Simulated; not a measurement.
Input file for the program:

Input:
```yaml
crystal:
  lattice:
    - [4.6331719703, 0.0, 0.0]
    - [-2.3165859851, 4.0124446264, 0.0]
    - [0.0, 0.0, 5.7034818013]
  atoms:
    - { symbol: In, position: [0.6666666667, 0.3333333333, 0.3219160719] }
    - { symbol: In, position: [0.3333333333, 0.6666666667, 0.6780839281] }
    - { symbol: Au, position: [0.6666666667, 0.3333333333, 0.8078816032] }
    - { symbol: Au, position: [0.3333333333, 0.6666666667, 0.1921183968] }
    - { symbol: Au, position: [0.0, 0.0, 0.0] }
kpoints:
  mp_grid: { grid: [10, 10, 7] }
  band_path:
    path:
      - [[0.0, 0.0, 0.0], [0.5, 0.0, 0.0], [0.3333333333, 0.3333333333, 0.0], [0.0, 0.0, 0.0], [0.0, 0.0, 0.5], [0.5, 0.0, 0.5], [0.3333333333, 0.3333333333, 0.5], [0.0, 0.0, 0.5]]  # Γ-M-K-Γ-A-L-H-A
      - [[0.5, 0.0, 0.5], [0.5, 0.0, 0.0]]  # L-M
      - [[0.3333333333, 0.3333333333, 0.5], [0.3333333333, 0.3333333333, 0.0]]  # H-K
    npoints: 12
hamiltonian:
  xc: r2scan
  pseudopotentials: { kind: paw }
scf:
  n_extra_bands: 10
  convergence: { dr2_threshold: 0.0000000001 }
  occupations: { method: gaussian, width: 0.1 }
checkpoint: { write: metal.run }
output:
  forces: true
  stress: true
  eigenvalues: true
  cutoff_correction: 700 eV
  dos:
    e_range: [-15.0, 12.0]
    de: 0.05
    nscf_kmesh: { grid: [16, 16, 11] }
    projected: { site_lists: { cell: [Au, In] } }
```

Output (shortened):

```
Pseudopotential: In, paw, valence charge 13
Pseudopotential: Au, paw, valence charge 19
Functional definition: r2SCAN
Crystal: 5 atoms, lattice volume = 106.030 Å³
Basis set: ecut = 500 eV, 2751 PW (Γ), exchange–correlation on 144×144×180 points (64 copies of the dense FFT grid, shifted against one another)
Bands: 52, of which v1, the nominal top of the filled ones, is band 42 counted from 1 (41 counted from 0)
Symmetry: 12 space group operations
Space group: P-3m1 (ITA 164), of the structure as read, at distance tolerance 4.7e-5 Å
k-points: 80 of 700
SCF iter   1: F=—  HF=-50715.255893 eV  |F-HF|=—  |Δ(HF+E_count)|=         —  Δρ=1.17e-2  dr2=1.58e-1  dr2_τ=3.31e-2  ethr=1.77e-3  ⟨swp⟩=7.5  Hψ=16432  notcnv=0  defer=84
preconditioner: auto → LDOS
SCF iter   2: F=—  HF=-50715.283789 eV  |F-HF|=—  |Δ(HF+E_count)|=   2.79e-2  Δρ=1.13e-2  dr2=1.29e-1  dr2_τ=1.97e-2  ethr=1.90e-4  ⟨swp⟩=2.0  Hψ=8374  notcnv=0  defer=373
SCF iter   3: F=—  HF=-50715.244793 eV  |F-HF|=—  |Δ(HF+E_count)|=   3.90e-2  Δρ=9.57e-4  dr2=1.26e-3  dr2_τ=8.84e-5  ethr=1.55e-4  ⟨swp⟩=2.0  Hψ=6857  notcnv=0  defer=373
SCF iter   4: F=—  HF=-50715.245060 eV  |F-HF|=—  |Δ(HF+E_count)|=   2.67e-4  Δρ=4.02e-4  dr2=2.80e-4  dr2_τ=2.28e-5  ethr=1.52e-6  ⟨swp⟩=2.0  Hψ=7257  notcnv=0  defer=368
SCF iter   5: F=—  HF=-50715.245008 eV  |F-HF|=—  |Δ(HF+E_count)|=   5.14e-5  Δρ=1.16e-4  dr2=1.24e-5  dr2_τ=1.57e-6  ethr=3.37e-7  ⟨swp⟩=2.0  Hψ=6136  notcnv=0  defer=368
SCF iter   6: F=—  HF=-50715.244997 eV  |F-HF|=—  |Δ(HF+E_count)|=   1.16e-5  Δρ=2.89e-5  dr2=7.82e-7  dr2_τ=6.07e-8  ethr=1.49e-8  ⟨swp⟩=2.0  Hψ=5554  notcnv=0  defer=368
SCF iter   7: F=—  HF=-50715.245002 eV  |F-HF|=—  |Δ(HF+E_count)|=   5.73e-6  Δρ=7.64e-6  dr2=4.55e-8  dr2_τ=7.19e-9  ethr=9.42e-10  ⟨swp⟩=2.0  Hψ=6140  notcnv=0  defer=368
SCF iter   8: F=—  HF=-50715.245002 eV  |F-HF|=—  |Δ(HF+E_count)|=   8.56e-8  Δρ=2.06e-6  dr2=2.10e-9  dr2_τ=2.61e-10  ethr=5.48e-11  ⟨swp⟩=2.0  Hψ=6863  notcnv=0  defer=368
SCF iter  10: F=-50715.245002 eV  HF=-50715.245002 eV  |F-HF|=7.28e-12  |Δ(HF+E_count)|=  6.55e-11  Δρ=1.20e-7  dr2=8.97e-12  dr2_τ=1.83e-12  ethr=1.00e-12  ⟨swp⟩=10.3  Hψ=18488  notcnv=0
SCF 1 converged in 10 iterations: F = -50715.245002 eV  dr2 = 8.97e-12
NSCF: frozen V_eff on 111 k-points
NSCF: frozen V_eff on 285 k-points
SCF converged after 10 iterations
Free energy (F): -50715.245002 eV
Harris-Foulkes:  -50715.245002 eV  (|F-HF|=7.28e-12)
Internal energy: -50715.237673 eV  (E = F + TS)
E sigma→0 (E₀):  -50715.241338 eV
Entropy (-TS):   -0.007329 eV (-1.466 meV/atom)
Estimated correction to a cutoff of 700 eV: -0.005921 eV
Fermi energy:    14.790312 eV
--- Per-component energies (eV) ---
  E_band       = -971.152197
  E_kinetic    = 2301.633057
  E_local      = -9151.135572  (includes V_loc(G=0)·N_el)
  E_nonlocal   = 958.465876
  E_hartree    = 3863.989611
  E_xc         = -1057.214069
  E_vxc        = -1136.601769  (∫ρ·V_xc dr)
  E_paw        = -37561.103460  (= ΣΔE_a)
  E_vpaw       = -1750.118065  (= ΣTr[D̂ρ^β])
  E_aug_tail   = 0.002154  (compensation charges beyond the density's cutoff)
  E_vtau       = 78.622839  (kinetic-family band-sum trace: ∫τ·v_τ [+ j·A + Jᵃ·Aᵃ] dr)
  E_ewald      = -10071.277392
  E_core_change = 1.402121  (= ΣΔE_core)
  E_smearing   = -0.007329  (= −TS)
  E_closure    =  0.000000  (closes the sum)
  Σ components = -50715.245002   (vs F -50715.245002, Δ=0.00e0)
  [band-id]    e_kinetic+e_local+e_nonlocal+2·e_hartree+e_vxc+e_vpaw+e_augmentation_tail+e_vtau = -971.152258   (vs E_band -971.152197, Δ=-6.04e-5)
--- Forces (eV/Å), atoms counted from 1 ---
  atom   1  In     0.00000000     0.00000000    -0.00057019
  atom   2  In     0.00000000     0.00000000     0.00057019
  atom   3  Au     0.00000000     0.00000000     0.00013571
  atom   4  Au     0.00000000     0.00000000    -0.00013571
  atom   5  Au     0.00000000     0.00000000     0.00000000
  max |Σ_I F_I| component: 4.63e-18 eV/Å
--- Stress (GPa, compression-positive) ---
        0.000063       0.000000       0.000000
        0.000000       0.000063       0.000000
        0.000000       0.000000      -0.003427
  P = ⅓ Tr σ = -0.0011 GPa (-0.011 kbar)
--- Band table (eV; the first three rows and the last of 80) ---
  k-point 0: bands = ["-93.5216", "-93.5213", "-92.8369", "-44.3875", "-44.3808", "-44.3548", "-44.3548", "-44.3538", "-44.3538", "-43.7214", "-43.7214", "-43.6491", "-0.6194", "-0.5909", "-0.5909", "-0.5324", "-0.5324", "-0.4745", "-0.4269", "-0.4269", …
  k-point 1: bands = ["-93.5216", "-93.5213", "-92.8369", "-44.3875", "-44.3809", "-44.3548", "-44.3548", "-44.3538", "-44.3538", "-43.7214", "-43.7214", "-43.6491", "-0.6098", "-0.5881", "-0.5881", "-0.5333", "-0.5333", "-0.4657", "-0.4251", "-0.4251", …
  k-point 2: bands = ["-93.5216", "-93.5213", "-92.8369", "-44.3875", "-44.3810", "-44.3548", "-44.3548", "-44.3538", "-44.3538", "-43.7214", "-43.7214", "-43.6491", "-0.5878", "-0.5816", "-0.5816", "-0.5353", "-0.5353", "-0.4461", "-0.4208", "-0.4208", …
  k-point 79: bands = ["-93.5215", "-93.5214", "-92.8369", "-44.3865", "-44.3854", "-44.3559", "-44.3555", "-44.3534", "-44.3512", "-43.7219", "-43.7212", "-43.6474", "-0.5598", "-0.5313", "-0.5250", "-0.5026", "-0.4798", "-0.4639", "-0.4604", "-0.4533", …
```

Cost: around 4 core-minutes (rough) on shared cores.

The first step of the workflow began from a Materials Project structure, measured or hypothetical; the Crystallography Open Database copy checked does not list it. Its standing as an ambient phase is unchecked. The r²SCAN relaxation kept the symmetry of its start; its stability against distortions is not shown here. Scalar-relativistic: spin–orbit coupling is off unless named, which matters more the heavier the elements.

Potentials: the later of the program's two PAW sets.

The program is a plane-wave DFT code.
